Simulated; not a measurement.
# NaAc

The computed numbers are results of LDA, scalar-relativistic (no spin polarisation) in a plane-wave PAW code at 600 eV, Γ-centred 10×10×6 mesh, 0.05 eV Gaussian smearing; PAW files: the program's generated set soft_2.

```xyz
2
Lattice="3.7827 0.0000 0.0000 -1.8913 3.2759 0.0000 0.0000 0.0000 6.4924" Properties=species:S:1:pos:R:3 pbc="T T T"
Ac    0.0000    2.1839    3.2462
Na    0.0000    0.0000    0.0000
```

The chain of runs began from a structure of the Materials Project database, expanded in volume; all values here are this work's own. Such entries can be computed or ordered models and not known phases.

At this volume the pressure is -0.83 GPa; it isn't quite the equilibrium of this level of theory.

The cell has space group P-6m2 (read at 0.01 Å). In it the stress is -0.83, -0.83, -0.83, 0.00, 0.00, 0.00 GPa and the largest force component 0.000 eV/Å. Each change below starts from this cell, without further relaxation. Stress is in GPa, positive in compression, in the order xx, yy, zz, yz, xz, xy; energies are counted from the cell above and are free energies with the smearing's entropy, which match forces and stress in a metal.

Task: What stress follows from an engineering strain of -1 % in yz, atoms carried along?

Result: -0.83, -0.83, -0.83, 0.01, 0.00, 0.00 GPa; the energy changes by 0.0 meV per cell. So small a shear stiffness is near an instability, and in a metal within what the mesh can shift.

1 move too small to change the energy by 0.15 meV is left out.

Scalar-relativistic only: spin–orbit splittings of the heavy atoms' levels are missing.

Of two timed runs behind this (LDA single point; inputs of 2 atoms), the shorter took 18 s of wall time and the longer 42 s, on 4 threads (processor not recorded). Launch command: `dft run input.yaml --threads 4 --pin off --max-ram 4096MiB --backend cpu --events-out ev --progress --plain --runs-dir out`. The program was a development build.
